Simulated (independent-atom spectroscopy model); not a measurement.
## X-ray reflectivity of SiO₂ / Si

Calculated: specular X-ray reflectivity by Parratt recursion with Névot-Croce roughness and Henke factors; no beam divergence or background; θ is the grazing angle of incidence, not 2θ. Photon energy 6930.3 eV; layers from the top.

```
layer  density (g/cm³)  thickness (nm)  roughness of its top (nm)
 SiO₂             2.16            1.72                       0.38
   Si             2.33       substrate                       0.57
```

(θ (°), log₁₀ R): (0.100, -0.01), (0.150, -0.02), (0.200, -0.03), (0.250, -0.09), (0.300, -0.96), (0.350, -1.42), (0.400, -1.76), (0.450, -2.02), (0.500, -2.25), (0.550, -2.45), (0.600, -2.64), (0.650, -2.80), (0.700, -2.95), (0.750, -3.10), (0.800, -3.23), (0.850, -3.36), (0.900, -3.48), (0.950, -3.59), (1.000, -3.70), (1.050, -3.80), (1.100, -3.90), (1.150, -4.00), (1.200, -4.09), (1.250, -4.18), (1.300, -4.26), (1.350, -4.35), (1.400, -4.43), (1.450, -4.50), (1.500, -4.58), (1.550, -4.65), (1.600, -4.72), (1.650, -4.79), (1.700, -4.85), (1.750, -4.92), (1.800, -4.98), (1.850, -5.04), (1.900, -5.10), (1.950, -5.16), (2.000, -5.22), (2.050, -5.27)

The reflectivity stays below one half from 0.3° on. Away from its ends the grid shows no minima deeper than 0.02 in log₁₀ R, and log₁₀ R is -5.3 at 2.05°.
